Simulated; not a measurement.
Mg₂Ga₅:
```xyz
14
Lattice="-4.2923 4.2923 3.5261 4.2923 -4.2923 3.5261 4.2923 4.2923 -3.5261" Properties=species:S:1:pos:R:3 pbc="T T T"
Mg     1.7241     1.7241     3.5261
Mg     2.5682     2.5682     0.0000
Mg    -1.7241     1.7241     3.5261
Mg     1.7241    -1.7241     3.5261
Ga     0.0000     6.0240     1.2848
Ga     4.2923    -1.7316     2.2413
Ga     2.5607     0.0000     1.2848
Ga     1.7316     4.2923     2.2413
Ga     0.0000     2.5607     1.2848
Ga     4.2923     1.7316     2.2413
Ga     6.0240     0.0000     1.2848
Ga    -1.7316     4.2923     2.2413
Ga     0.0000     0.0000     4.9840
Ga     0.0000     0.0000     2.0682
```

Relaxed with r²SCAN (plane waves, PAW). Indices refer to the conventional cell of I4/mmm, a = 8.585 Å, b = 8.585 Å, c = 7.052 Å, α = 90.00°, β = 90.00°, γ = 90.00°.

Problem. Simulate the powder diffraction pattern (Co Kα, λ = 1.79026 Å; lines above 1 %) up to 2θ = 90°.

Solution. Simulated powder pattern, Co Kα, λ = 1.79026 Å (kinematic, ideal powder, no thermal factors, no anomalous dispersion; the 30 strongest lines at most, above 1 %, up to 2θ = 90°):

```
2θ (°)  d (Å)  I/Imax (%)          hkl
------  -----  ----------  -----------
24.07   4.292          13        (200)
29.41   3.526          52        (002)
30.79   3.372          50        (211)
34.31   3.035          30        (220)
38.36   2.725          37        (202)
38.51   2.715          44        (310)
39.46   2.652          39        (301)
45.80   2.300          26        (222)
46.51   2.267         5.4        (103)
46.76   2.256         8.8        (321)
49.18   2.151          38        (312)
49.30   2.146          52        (400)
52.51   2.023          59        (330)
53.04   2.005         100        (213)
58.45   1.833          23        (402)
59.05   1.816          18        (303)
61.33   1.755          22        (332)
64.24   1.684         5.8        (510)
64.90   1.668         7.0  (431)+(501)
70.29   1.555         6.8        (521)
71.91   1.525         4.0        (224)
72.20   1.519         4.9        (512)
72.29   1.518         6.6        (440)
77.46   1.431          12        (600)
79.91   1.394         4.7        (442)
80.42   1.386         5.2  (433)+(503)
82.43   1.359         3.9        (532)
84.93   1.326         7.5        (602)
85.08   1.324          21        (215)
85.45   1.319          64        (523)
```

The workflow started from a Materials Project entry (that database holds measured and hypothetical structures alike); the Crystallography Open Database copy checked does not list it. Its standing as an ambient phase is unchecked. The r²SCAN relaxation kept the symmetry of its start; whether a distortion lowers the energy is not shown. Axis ratios of metals converge slowly with the k-mesh, so a and c are less sure than the volume.

Potentials: the earlier of the program's two PAW sets.
